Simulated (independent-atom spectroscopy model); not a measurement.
**Sr₂GdCu₃Pb₂O₈: ion backscattering**

Material: Sr₂GdCu₃Pb₂O₈, density 7.456 g/cm³ (from a DFT-relaxed cell). Simulated ion backscattering from a thin film (Rutherford cross sections with L'Ecuyer screening, mean atomic weights, no energy loss or resonances); ideal resolution, and atoms about as light as the ion give no peak.

Conditions: 2 MeV ⁷Li ions, scattering angle 170°.

```
energy (keV)  assignment  relative intensity  kinematic factor  cross section (b/sr)
         309           O                 2.6            0.1544                 0.124
        1288          Cu                18.7            0.6440                  2.41
        1454          Sr                21.6            0.7272                  4.18
        1675          Gd                30.6            0.8376                  11.8
        1748          Pb               100.0            0.8742                  19.3
```

Question: How do the shares of the listed intensity compare with the atomic fractions?

Answer: Pb: 57.6 % of the intensity, 12.5 % of the atoms; Gd: 17.7 % of the intensity, 6.2 % of the atoms; Sr: 12.5 % of the intensity, 12.5 % of the atoms; Cu: 10.8 % of the intensity, 18.8 % of the atoms; O: 1.5 % of the intensity, 50.0 % of the atoms. The Rutherford cross section grows roughly as Z².
